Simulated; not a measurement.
## RaAl₃, relaxed from a TiAl3-type start to space group Fm-3m (read at 0.02 Å)

The computed numbers are results of PBEsol, scalar-relativistic (no spin polarisation) in a plane-wave PAW code at 600 eV, 8×8×8 k-mesh, Gaussian smearing of 0.05 eV; PAW files: the program's generated set soft_2.

```
Ra Al
1.0
    -2.60648    2.60648    3.68292
     2.60648   -2.60648    3.68292
     2.60648    2.60648   -3.68292
Ra Al
1 3
Direct
  0.00000 0.00000 0.00000
  0.50000 0.50000 0.00000
  0.75000 0.25000 0.50000
  0.25000 0.75000 0.50000
```

The start was a prototype's sites filled with these elements, not a measured cell.

The cell is relaxed to zero pressure at this level.

The cell has space group Fm-3m (read at 0.01 Å). In it the stress is -0.02, -0.02, 0.03, 0.00, 0.00, 0.00 GPa and the largest force component 0.000 eV/Å. Each change below starts from this cell, without further relaxation. Stress is in GPa, positive in compression, in the order xx, yy, zz, yz, xz, xy; energies are counted from the cell above and are free energies with the smearing's entropy, which match forces and stress in a metal.

Question: What happens when atom 1 (Ra) is moved by 0.02 Å along x?

Answer: The energy changes by 1.4 meV per cell, and the force on it along the shift is -0.143 eV/Å (−F/u = 7.16 eV/Å²). Stress: -0.01, -0.02, 0.03, 0.00, 0.00, 0.00.
| atom | Fx (eV/Å) | Fy | Fz |
| --- | --- | --- | --- |
| Ra1 | -0.143 | 0.000 | 0.000 |
| Al2 | 0.022 | 0.000 | 0.000 |
| Al3 | 0.060 | 0.000 | -0.001 |
| Al4 | 0.060 | 0.000 | 0.001 |
In a harmonic crystal the energy would rise by −½F·u = ½ × 7.16 × 0.02² eV = 1.4 meV, which matches.

Question: What stress follows from an engineering strain of 1 % in xy, atoms carried along?

Answer: -0.01, -0.01, 0.02, 0.00, 0.00, -0.26 GPa; the energy changes by 0.8 meV per cell.
The change of the stress over the strain gives a clamped-atom stiffness of about 26 GPa for this component.

For elements this heavy, spin–orbit coupling would shift levels and gaps; it isn't included here.

Timing: 3 timed runs behind this (PBEsol single point; inputs of 4 atoms) needed 9.6 to 29 s of wall time each, on 4 threads (processor not recorded). The program was a development build.
